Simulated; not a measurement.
Computed properties of Y2In

Y2In:
```
Y2In
1.0
    5.39011     0.00000     0.00000
   -2.69506     4.66797     0.00000
    0.00000     0.00000     6.77246
Y In
4 2
Cartesian
  0.00000   0.00000   0.00000
  0.00000   0.00000   3.38623
  0.00000   3.11198   5.07934
  2.69506   1.55599   1.69311
  0.00000   3.11198   1.69311
  2.69506   1.55599   5.07934
```
The run is spin-polarised; directions of the spins, atom by atom: ↓ ↓ ↓ ↓ 0 0.

Space group P6_3/mmc (No. 194); conventional cell a = b = 5.3901 Å, c = 6.7725 Å, α = β = 90.00°, γ = 120.00°.

Method: DFT-r²SCAN with PAW potentials. The cell and atoms are relaxed at this level. Other levels are named where they apply.

### Cell and energy

```
Quantity                                                         Value
-----------------------------------------------------  ---------------
Volume per atom                                               28.40 Å³
Density                                                     5.70 g/cm³
Formation energy from the elements (no fitted shifts)  -50 kJ/mol-atom
```

### Electronic structure

```
Property                                                                     Value
------------------------------------  --------------------------------------------
Electronic character                                             metallic (no gap)
Density of states at the Fermi level  0.76 states/eV per atom (mean over ±0.08 eV)
```

### Magnetism

```
Quantity                  Result
--------------  ----------------
Magnetic order     ferromagnetic
Net moment      0.30 μB per atom
```

The first step of the workflow began from a Materials Project structure, measured or hypothetical; the Crystallography Open Database files this formula in space group No. 194, but the cells were not matched. Whether it is the stable phase at ambient conditions was not checked. The r²SCAN relaxation kept the symmetry of its start; its stability against distortions is not shown here. The final state is ferromagnetic. All 3 collinear starts, run on coarse meshes, ended in this same state, so no other magnetic order was compared and it is not a proven ground state; r²SCAN tends to overstate magnetism in itinerant metals. Other orbital occupations within this spin state were not tried. Axis ratios of metals converge slowly with the k-mesh, so a and c are less sure than the volume. The references are the lowest solids computed at this level, not always the standard phases. Spin–orbit coupling is left out wherever it is not named.

Potentials: the later of the program's two PAW sets.
